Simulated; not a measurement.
YAl₂Si₂ in space group P-3m1 (No. 164; Si on 2d, Al on 2d, Y on 1a) under volume change, plane-wave PAW PBE, shape and atoms relaxed at each volume.

| V (Å³/atom) | E − E(relaxed) (meV/atom) | P (GPa) |
|---|---|---|
| 18.338 | 47.0 | 8.97 |
| 18.942 | 19.8 | 5.53 |
| 19.547 | 4.7 | 2.56 |
| 20.151 | 0.0 | 0.00 |
| 20.756 | 4.3 | -2.19 |
| 21.360 | 16.1 | -4.04 |
| 21.965 | 34.5 | -5.65 |

Task: What does a third-order Birch–Murnaghan fit give for V₀, B₀ and B′?

Result: V₀ = 20.15 Å³/atom, B₀ = 78.4 GPa, B′ = 4.1.

The workflow started from an entry of the Crystallography Open Database (COD). Whether it is the stable phase at ambient conditions was not checked. The PBE relaxation kept the symmetry of its start; whether a distortion lowers the energy is not shown. No spin polarisation was allowed.

Potentials: the later of the program's two PAW sets.
